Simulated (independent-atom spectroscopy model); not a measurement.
# Data sheet for In₂Ag from an independent-atom model

Density 8.479 g/cm³ (from a cell in the Crystallography Open Database); formula mass 338 g/mol; mass fractions In 68.0 %, Ag 32.0 %.

**X-ray fluorescence.** Calculated with the Sherman equation for a thick sample under monochromatic light: primary fluorescence only, ideal detector. Only a fixed set of main lines is modelled (Kα, Kβ; from Sc Lℓ, Lη, Lα, Lβ1-4,6,15, Lγ1-3; from Gd Mα and Mβ, which are rough), and Siegbahn partners within 80 eV are merged at their weighted mean. Lines under 1 keV or 0.3 % are left out.

Conditions: 17.479 keV photons, incidence 60°, take-off 40° from the surface.

```tsv
energy (keV)	assignment	relative intensity	depth (μm)
2.634	Ag Lℓ	0.82	0.96
2.905	In Lℓ	2.8	1.2
2.984	Ag Lα1,2	29.5	1.3
3.112	In Lη	1.0	1.4
3.151	Ag Lβ1	12.9	1.5
3.223	Ag Lβ3,4	7.4	1.6
3.286	In Lα1,2	100.0	1.6
3.348	Ag Lβ2,15	3.6	1.7
3.487	In Lβ1	28.9	1.1
3.520	Ag Lγ1	0.96	1.2
3.559	In Lβ3,4	13.1	1.0
3.608	In Lβ6	0.47	1.0
3.714	In Lβ2,15	7.5	1.1
3.747	Ag Lγ2,3	0.56	0.66
3.922	In Lγ1	2.0	0.69
4.160	In Lγ2,3	1.7	0.65
```

The depth is the 1/e sampling depth of each line in this geometry.

**Photoelectron survey.** Simulated without chemical shifts from Dirac-Slater cross sections, dipole angular factors and TPP-2M paths; analyser transmission is flat. The TPP-2M gap parameter is set to 0, which shortens the paths if the solid is an insulator. At this photon energy non-dipole terms are ignored and TPP-2M is extrapolated. Listed are full shells bound by more than 14 eV, with kinetic energy above 150 eV and area above 1 % of the strongest (a doublet is listed only if both partners pass the cuts on binding and kinetic energy, and then whole if its stronger partner passes 1 %); Auger lines and the 2s levels of N, O and F are left out, and shallow levels are bands in real solids.

Conditions: photon energy 5414.7 eV, 45° between source and analyser.

Peaks as binding energy (eV) (assignment, relative intensity): 16.9 (In 4d5/2, 1.8), 17.7 (In 4d3/2, 1.3), 58.3 (Ag 4p3/2, 2.4), 63.7 (Ag 4p1/2, 1.4), 73.5 (In 4p, 9.5), 97.0 (Ag 4s, 1.7), 122.9 (In 4s, 4.0), 368.3 (Ag 3d5/2, 5.2), 374.0 (Ag 3d3/2, 3.6), 443.9 (In 3d5/2, 13.4), 451.4 (In 3d3/2, 9.5), 573.0 (Ag 3p3/2, 13.9), 603.8 (Ag 3p1/2, 7.7), 665.3 (In 3p3/2, 32.1), 703.2 (In 3p1/2, 17.9), 719.0 (Ag 3s, 8.0), 827.2 (In 3s, 17.5), 3351.0 (Ag 2p3/2, 49.6), 3524.0 (Ag 2p1/2, 26.0), 3730.0 (In 2p3/2, 100.0), 3806.0 (Ag 2s, 16.3), 3938.0 (In 2p1/2, 50.8), 4238.0 (In 2s, 27.6).

**X-ray optical constants.** Calculated from Henke scattering factors for independent atoms, n = 1 − δ + iβ; rough below about 100 eV and near edges. The attenuation length counts photoabsorption alone, and no critical angle is given where β exceeds 0.3 δ.

```csv
hν (eV),δ,β,attenuation length (μm),critical angle (°)
91.84,8.332e-02,7.576e-02,0.0142,–
237,8.675e-03,2.530e-03,0.165,7.55
839,1.513e-03,1.094e-03,0.108,–
1040,1.149e-03,5.631e-04,0.168,–
1253.6,8.336e-04,3.041e-04,0.259,–
1486.7,6.057e-04,1.733e-04,0.383,1.99
1740,4.457e-04,1.024e-04,0.554,1.71
2293.2,2.545e-04,3.989e-05,1.08,1.29
12398.4,9.797e-06,4.556e-07,17.5,0.254
17479.3,4.871e-06,1.253e-07,45.1,0.179
23900,2.551e-06,3.853e-08,107,0.129
```

The total electron density is 2.19 per Å³.

**Electron-excited X-ray lines.** Simulated for a thin foil from relativistic binary-encounter-Bethe cross sections with tabulated yields, Coster-Kronig feeding and branching; no absorption or detector response. Only a fixed set of main lines is modelled (Kα, Kβ; from Sc Lℓ, Lη, Lα, Lβ1-4,6,15, Lγ1-3; from Gd Mα and Mβ, which are rough), and Siegbahn partners within 80 eV are merged at their weighted mean. Lines under 0.5 % are left out.

Conditions: 200 keV beam, spectrum up to 40 keV.

```tsv
energy (keV)	assignment	relative intensity
2.634	Ag Lℓ	1.9
2.806	Ag Lη	0.57
2.905	In Lℓ	3.7
2.984	Ag Lα1,2	50.3
3.112	In Lη	1.1
3.151	Ag Lβ1	19.1
3.223	Ag Lβ3,4	4.7
3.286	In Lα1,2	100.0
3.348	Ag Lβ2,15	4.6
3.487	In Lβ1	39.2
3.520	Ag Lγ1	1.8
3.559	In Lβ3,4	10.1
3.608	In Lβ6	0.74
3.714	In Lβ2,15	11.0
3.747	Ag Lγ2,3	0.85
3.922	In Lγ1	4.4
4.160	In Lγ2,3	1.9
21.990	Ag Kα2	5.9
22.163	Ag Kα1	11.2
24.002	In Kα2	10.4
24.210	In Kα1	19.5
24.932	Ag Kβ1,3	3.0
25.456	Ag Kβ2	0.52
27.263	In Kβ1,3	5.4
27.863	In Kβ2	1.0
```
